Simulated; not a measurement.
Consider the following.

Relaxed HgS (cinnabar type, space group P3_221):

```xyz
6
Lattice="4.4649 0.0000 0.0000 -2.2325 3.8667 0.0000 0.0000 0.0000 9.7582" Properties=species:S:1:pos:R:3 pbc="T T T"
Hg     3.4345     0.0000     6.5055
Hg    -1.7172     2.9743     3.2527
Hg     0.5152     0.8924     0.0000
S      1.9953     0.0000     1.6264
S     -0.9976     1.7280     8.1319
S      1.2348     2.1388     4.8791
```

Scan: atom 4 (S, nearest neighbour Hg at 2.373 Å; its periodic images, 4.5 Å or more away, move with it) is displaced along Cartesian x, direction (1.000, 0.000, 0.000) in Cartesian axes, by s. The other atoms stay.

All values below come from PBE (plane waves to 420 eV, PAW, scalar-relativistic). k mesh 7×7×3 (Γ-centred), Fermi-Dirac smearing 0.05 eV. Energies are smeared free energies. HgS was relaxed with its symmetry unable to fall. Spin-orbit coupling is left out, though Hg is heavy. The relaxed volume of HgS is well above the measured one; the method has no dispersion term. The zero of ΔE is the undisplaced structure.

The scan covers s from -0.470 to 0.470 Å in 11 points.

Problem. Is this a single well or a double well?

Solution. A single well with its minimum at or next to zero displacement.

Problem. Is the energy the same for displacements of ±0.470 Å, and if not, which side lies higher?

Solution. Not even: the negative side lies higher at ±0.470 Å. With its periodic images moving along, the atom's site symmetry in this cell is 2.

Problem. What is the energy change at s = 0.470 Å?

Solution. 673 meV/cell.

Problem. What force acts on the atom along the line at s = -0.470 Å?

Solution. 5.29 eV/Å.

Problem. What is the force constant k = d²E/ds² of this move at s = 0?

Solution. 8.64 eV/Å².

(A displaced cell: forces are minus the slopes of the energy, force constants its curvatures, and phonons follow from these.)
